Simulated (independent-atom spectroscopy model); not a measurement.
k-ratios are calculated against notional pure-element standards by Monte Carlo with 8000 tracks; absorption is included, secondary fluorescence is not, and H to Be give no line.

Question: At 15 keV and take-off angle 52.5° a compound of density 8.556 g/cm³ gives the k-ratios Yb Lα 0.440, Sn Lα 0.514. It holds only these elements. What is its simplest formula?

Answer: The composition follows by iterating the matrix correction: Yb₃Sn₅, with mass fractions Yb 46.7 %, Sn 53.3 %. The matrix corrections, mass fraction over k-ratio, are Yb 1.06, Sn 1.04; the escaping fractions of the generated X-rays are Yb 0.96, Sn 0.86.

Run: 0.55 s of CPU time on 1 thread of Intel(R) Xeon(R) Processor @ 2.60GHz (shared host), peak memory 0.87 GiB. The time includes the standards where they had not yet been cached.
